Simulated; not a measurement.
BAsO₄ in space group I-4 (No. 82; B on 2d, As on 2a, O on 8g), PBE (plane waves, PAW), all energies at zero smearing, with the estimated change up to a 700 eV cutoff added, with one set of potentials and settings (totals compare only within such a set). Cell of 6 atoms (1 B, 1 As, 4 O): -7281.966 eV.

| element | reference phase | E (eV/atom) |
|---|---|---|
| B | R-3m, 12 atoms in the cell | -155.9170 |
| As | R-3m, 2 atoms in the cell | -4856.1443 |
| O | C2/m, 4 atoms in the cell, spin-polarised | -565.0042 |

Formation energy per atom, worked out: (-7281.966 − 1×(-155.9170) − 1×(-4856.1443) − 4×(-565.0042))/6 = -1.648 eV/atom (-159 kJ per mol of atoms), at 0 K, without zero-point energy or fitted corrections.

The first step of the workflow began from a Materials Project structure, measured or hypothetical; the Crystallography Open Database files this formula in space group No. 82, but the cells were not matched. Its standing as an ambient phase is unchecked. The cell was relaxed with PBE under the symmetry of its start; its stability against distortions is not shown here. The references are the lowest solids computed at this level, not always the standard phases (solids in place of the gases).

Potentials: the earlier of the program's two PAW sets.
